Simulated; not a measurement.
ScAl3N4:
```yaml
crystal:
  lattice:
    - [3.43558, 0.00000, 0.00000]
    - [-1.71779, 2.97530, 0.00000]
    - [0.00000, 0.00000, 8.36410]
  atoms:
    - { symbol: Al, position: [0.00000, 0.00000, 0.75950] }
    - { symbol: Al, position: [0.33333, 0.66667, 0.00000] }
    - { symbol: N, position: [0.00000, 0.00000, 0.00000] }
    - { symbol: N, position: [0.33333, 0.66667, 0.23775] }
    - { symbol: Al, position: [0.00000, 0.00000, 0.24050] }
    - { symbol: Sc, position: [0.33333, 0.66667, 0.50000] }
    - { symbol: N, position: [0.00000, 0.00000, 0.50000] }
    - { symbol: N, position: [0.33333, 0.66667, 0.76225] }
```

Relaxed with PBEsol.

Q: Decompose the optical modes at the zone centre into irreducible representations, and say which are infrared and Raman allowed.

A: Point group -6m2: Γ_opt = 2A1' + 5A2'' + 5E' + 2E''. Infrared: A2'', E'. Raman: A1', E', E''.

Q: Assign frequencies (DFPT, DFT-PBEsol with PAW potentials; without the LO–TO term).

A: E' 216, A2'' 220, E'' 261, A2'' 319, E' 325, A1' 343, A2'' 428, E' 539, E'' 546, E' 566, A2'' 616, A2'' 712, E' 724, A1' 742 cm⁻¹.

Space group P-6m2. The start of the workflow was typed in or built on a structure type; neither database checked (COD, Materials Project) lists it. Its standing as an ambient phase is unchecked. The PBEsol relaxation kept the symmetry of its start; whether a distortion lowers the energy is not shown. No spin polarisation was allowed.

Potentials: the earlier of the program's two PAW sets. The files were generated under PBE; for other functionals the program regenerates the frozen cores, and for LDA and PBEsol the local potential too.
